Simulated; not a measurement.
A generated cell, not matched to a known phase here, of TiPbF₃: Pm-3m (No. 221), cP5, cubic perovskite type; a = b = c = 4.167 Å, α = β = γ = 90.00°; Pb 1a (0.000, 0.000, 0.000); Ti 1b (0.500, 0.500, 0.500); F 3c (0.000, 0.500, 0.500). All values below come from PBEsol (plane waves to 420 eV, PAW, scalar-relativistic). Element references, the lowest calculated here: Pb (Fm-3m), Ti (P6₃/mmc), F (R-3m, a generated molecular cell); gases are represented by their molecular solids.

Problem. Give the formation energy of this Pm-3m form of TiPbF3 from the elements at the level PBEsol.

Solution. -2.00 eV/atom.

A lower structure of this composition may exist, and whether it forms at all is not checked here.

Static energies, no anion corrections, no zero-point energy. Values are rounded to 0.01 eV/atom. Not shown to be the ambient phase of their composition (a lower form may be missing, and a cell relaxed within its start's symmetry can be a saddle point): TiPbF3 (Pm-3m). Spin-orbit coupling is missing from these energies, which matters for elements this heavy. The compounds carry no spin polarisation. A magnetic state may lie lower. The d or f electrons are treated with no Hubbard U.
